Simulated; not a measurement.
YF3:
```yaml
crystal:
  lattice:
    - [6.37740, 0.00000, 0.00000]
    - [0.00000, 6.86396, 0.00000]
    - [0.00000, 0.00000, 4.37628]
  atoms:
    - { symbol: Y, position: [0.63110, 0.75000, 0.93801] }
    - { symbol: Y, position: [0.36890, 0.25000, 0.06199] }
    - { symbol: Y, position: [0.86890, 0.25000, 0.43801] }
    - { symbol: Y, position: [0.13110, 0.75000, 0.56199] }
    - { symbol: F, position: [0.16528, 0.43682, 0.37963] }
    - { symbol: F, position: [0.83472, 0.56318, 0.62037] }
    - { symbol: F, position: [0.33472, 0.56318, 0.87963] }
    - { symbol: F, position: [0.66528, 0.43682, 0.12037] }
    - { symbol: F, position: [0.66528, 0.06318, 0.12037] }
    - { symbol: F, position: [0.33472, 0.93682, 0.87963] }
    - { symbol: F, position: [0.83472, 0.93682, 0.62037] }
    - { symbol: F, position: [0.16528, 0.06318, 0.37963] }
    - { symbol: F, position: [0.52259, 0.25000, 0.58816] }
    - { symbol: F, position: [0.47741, 0.75000, 0.41184] }
    - { symbol: F, position: [0.97741, 0.75000, 0.08816] }
    - { symbol: F, position: [0.02259, 0.25000, 0.91184] }
```

Relaxed with r²SCAN. Special points in fractions of this cell's reciprocal vectors: Γ (0.000, 0.000, 0.000); X (0.500, 0.000, 0.000); S (0.500, 0.500, 0.000); Y (0.000, 0.500, 0.000); Z (0.000, 0.000, 0.500); U (0.500, 0.000, 0.500); R (0.500, 0.500, 0.500); T (0.000, 0.500, 0.500).

List the band energies nearest the valence-band maximum at these points for plane-wave PAW r²SCAN.

In eV from the valence-band maximum; about four levels below and three above (degenerate sets whole), none deeper than 8.9 eV; points with the same levels are listed once.

```
k                    below                above
-  -----------------------  -------------------
Γ  -0.16 -0.11 -0.08 -0.04       8.76 9.00 9.08
X  -0.13 -0.13 -0.13 -0.13  8.95 8.95 9.22 9.22
S  -0.15 -0.15 -0.15 -0.15  9.13 9.13 9.13 9.13
Y  -0.21 -0.21 -0.15 -0.15  8.93 8.93 9.10 9.10
Z    -0.39 -0.39 0.00 0.00  8.68 8.68 9.12 9.12
U  -0.43 -0.43 -0.03 -0.03  8.72 8.72 9.17 9.17
R  -0.21 -0.21 -0.21 -0.21  9.00 9.00 9.00 9.00
T  -0.39 -0.39 -0.09 -0.09  8.85 8.85 9.00 9.00
```

Space group Pnma. The workflow started from a Materials Project entry (that database holds measured and hypothetical structures alike); the Crystallography Open Database files this formula in space group No. 62, but the cells were not matched. Its standing as an ambient phase is unchecked. The r²SCAN relaxation kept the symmetry of its start; its stability against distortions is not shown here. The run is not spin-polarised. Scalar-relativistic: spin–orbit coupling is off unless named, which matters more the heavier the elements.

Potentials: the earlier of the program's two PAW sets. The files were generated under PBE; for other functionals the program regenerates the frozen cores, and for LDA and PBEsol the local potential too.
